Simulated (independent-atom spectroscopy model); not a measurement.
# X-ray reflectivity of LiNbO₃ / VO₂ / V / Al₂O₃ / InP

Model calculation of the specular X-ray reflectivity by Parratt recursion with Névot-Croce roughness and Henke factors; no beam divergence or background; θ is the grazing angle of incidence, not 2θ. Photon energy 8047.8 eV; layers from the top.

| layer | density (g/cm³) | thickness (nm) | roughness of its top (nm) |
| --- | --- | --- | --- |
| LiNbO₃ | 4.55 | 43.1 | 0.48 |
| VO₂ | 3.94 | 18.7 | 0.39 |
| V | 5.74 | 4.97 | 0.73 |
| Al₂O₃ | 3.59 | 36.7 | 0.31 |
| InP | 4.81 | substrate | 0.47 |

(θ (°), log₁₀ R): (0.060, -0.01), (0.070, -0.01), (0.080, -0.01), (0.090, -0.01), (0.100, -0.01), (0.110, -0.01), (0.120, -0.01), (0.130, -0.02), (0.140, -0.02), (0.150, -0.02), (0.160, -0.02), (0.170, -0.02), (0.180, -0.03), (0.190, -0.03), (0.200, -0.03), (0.210, -0.03), (0.220, -0.04), (0.230, -0.04), (0.240, -0.05), (0.250, -0.05), (0.260, -0.06), (0.270, -0.07), (0.280, -0.09), (0.290, -0.14), (0.300, -0.26), (0.310, -0.58), (0.320, -0.83), (0.330, -0.62), (0.340, -0.76), (0.350, -1.50), (0.360, -1.10), (0.370, -1.03), (0.380, -1.18), (0.390, -1.54), (0.400, -1.63), (0.410, -1.22), (0.420, -1.23), (0.430, -1.75), (0.440, -2.35), (0.450, -1.66)

The reflectivity stays below one half from 0.31° on. Away from its ends the grid shows 4 minima deeper than 0.02 in log₁₀ R, and log₁₀ R is -1.7 at 0.45°.
